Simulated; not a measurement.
According to LDA in a plane-wave PAW code, TiO₂ in the orthorhombic phase (Pnma; Ti on 4c, O on 4c, O on 4c) relaxes to a = 5.849 Å, b = 3.678 Å, c = 8.953 Å. O on 4c has 2 nearest neighbours from 1.75 Å (linear). Its formation energy from the elements is -3.11 eV/atom, with no fitted shifts.

It is gapped at this level: 3.16 eV (indirect). Electrons at the band edge weigh 1.1, 1.9, 12 mₑ (principal values).

Born charges are Ti +5.35, O -2.71 to -2.64 e. The phonon dispersion is stable (no imaginary branch). Without the LO–TO term the highest mode at Γ lies at 1026 cm⁻¹.

The first step of the workflow began from a Materials Project structure, measured or hypothetical; the Crystallography Open Database files this formula in space group No. 62, but the cells were not matched. It is not the phase usual at ambient conditions (space group No. 61, 136, 141). The LDA relaxation kept the symmetry of its start. The run is not spin-polarised. The references are the lowest solids computed at this level, not always the standard phases (solids in place of the gases).

Potentials: the later of the program's two PAW sets.
